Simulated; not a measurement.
¹⁴N fingerprints of the forms of Zr₃N₂O₃

Level of theory: DFT, PBE, plane waves and PAW, scalar-relativistic, 420 eV cutoff. Q(¹⁴N) = 20.44 mb, I = 1. The cells come from the Materials Project (computed, not necessarily observed phases), with the atoms as given. Calculated pressures reach 3 GPa in size and forces 0.2 eV/Å in them. Spin–orbit coupling is left out.

Task: Rank the structures by their largest ¹⁴N |C_Q|, smallest first.
A.
Zr3N2O3
Space group Cm (No. 8); a = 10.6045, b = 4.0528, c = 10.6602 Å, β = 90.39°.

```
site  Wyckoff  site symmetry       x       y       z
 Zr1       2a              m  0.1443  0.0000  0.5659
 Zr2       2a              m  0.1465  0.0000  0.9367
 Zr3       2a              m  0.1916  0.0000  0.2482
 Zr4       2a              m  0.8091  0.0000  0.7561
 Zr5       2a              m  0.8589  0.0000  0.0599
 Zr6       2a              m  0.8617  0.0000  0.4370
  N7       2a              m  0.2975  0.0000  0.4265
  N8       2a              m  0.3018  0.0000  0.0818
  N9       2a              m  0.2375  0.0000  0.7443
 N10       2a              m  0.7038  0.0000  0.9253
 O11       2a              m  0.0460  0.0000  0.1161
 O12       2a              m  0.0420  0.0000  0.3814
 O13       2a              m  0.9535  0.0000  0.6119
 O14       2a              m  0.9564  0.0000  0.8847
 O15       2a              m  0.6948  0.0000  0.5717
 O16       2a              m  0.7549  0.0000  0.2524
```
B.
Zr3N2O3
Space group Cmc2_1 (No. 36); a = 4.0102, b = 10.8365, c = 10.8921 Å.

```
site  Wyckoff  site symmetry       x       y       z
 Zr1       4a            m..  0.5000  0.3639  0.0602
 Zr2       4a            m..  0.5000  0.3645  0.4462
 Zr3       4a            m..  0.5000  0.3138  0.7511
  N7       4a            m..  0.5000  0.4530  0.6148
  N8       4a            m..  0.5000  0.7947  0.4244
 O11       4a            m..  0.5000  0.4552  0.8830
 O12       4a            m..  0.5000  0.8072  0.0803
 O13       4a            m..  0.5000  0.7435  0.7400
```

Result: A (0.533 MHz), B (1.19 MHz).

Cost: of two timed runs behind this (inputs of 16 atoms), the shorter took 68 s of wall time and the longer 78 s, on one thread of Arm Neoverse V1 or Intel Xeon Platinum 8259CL (Skylake/Cascade Lake). Launch command: `dft run input.yaml --threads 1 --pin off --max-ram 2560MiB --backend cpu --events-out ev --progress --plain --runs-dir out`. The hosts were shared with other jobs. The program was a development build.
